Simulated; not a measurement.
Sc$_{2}$Si$_{2}$O$_{7}$:
```cif
data_O14Sc4Si4
_chemical_formula_sum 'Sc4 Si4 O14'
_space_group_name_H-M_alt 'C2/m'
_space_group_IT_number 12
_space_group_name_Hall '-C 2y'
_cell_length_a 6.51387
_cell_length_b 8.49918
_cell_length_c 4.68815
_cell_angle_alpha 90.000
_cell_angle_beta 102.798
_cell_angle_gamma 90.000
loop_
_space_group_symop_operation_xyz
  'x, y, z'
  '-x, -y, -z'
  '-x, y, -z'
  'x, -y, z'
  'x+1/2, y+1/2, z'
  '-x+1/2, -y+1/2, -z'
  '-x+1/2, y+1/2, -z'
  'x+1/2, -y+1/2, z'
loop_
_atom_site_label
_atom_site_type_symbol
_atom_site_symmetry_multiplicity
_atom_site_Wyckoff_symbol
_atom_site_fract_x
_atom_site_fract_y
_atom_site_fract_z
_atom_site_occupancy
Sc1 Sc 4 g 0.00000 0.30968 0.00000 1
Si1 Si 4 i 0.22396 0.00000 0.40805 1
O1 O 8 j 0.23596 0.15754 0.21319 1
O2 O 2 c 0.50000 0.50000 0.50000 1
O3 O 4 i 0.10612 0.50000 0.27951 1
```
(The calculation used a cell of 11 atoms; values per cell refer to that cell.)

Relaxed with r²SCAN.

**Question.** Decompose the optical modes at the zone centre into irreducible representations, and say which are infrared and Raman allowed.

**Answer.** Point group 2/m: Γ_opt = 8Ag + 6Au + 7Bg + 9Bu. Infrared: Au, Bu. Raman: Ag, Bg.

**Question.** Assign frequencies (DFPT, r²SCAN in a plane-wave PAW code; without the LO–TO term).

**Answer.** Au 139, Bu 172, Bg 188, Bg 200, Ag 250, Au 251, Bu 262, Bg 274, Bu 323, Ag 343, Au 366, Bu 373, Ag 388, Bg 390, Bg 422, Ag 440, Au 487, Bu 493, Bu 503, Ag 504, Bg 539, Au 582, Ag 686, Bu 844, Au 880, Bu 892, Bg 928, Ag 929, Ag 944, Bu 1159 cm⁻¹.

Subscripts of B labels follow the axes of the standard setting.

The workflow started from a Materials Project entry (that database holds measured and hypothetical structures alike); the Crystallography Open Database files this formula in space group No. 12, but the cells were not matched. Whether it is the stable phase at ambient conditions was not checked. The r²SCAN relaxation kept the symmetry of its start; whether a distortion lowers the energy is not shown. The run is not spin-polarised.

Potentials: the later of the program's two PAW sets.
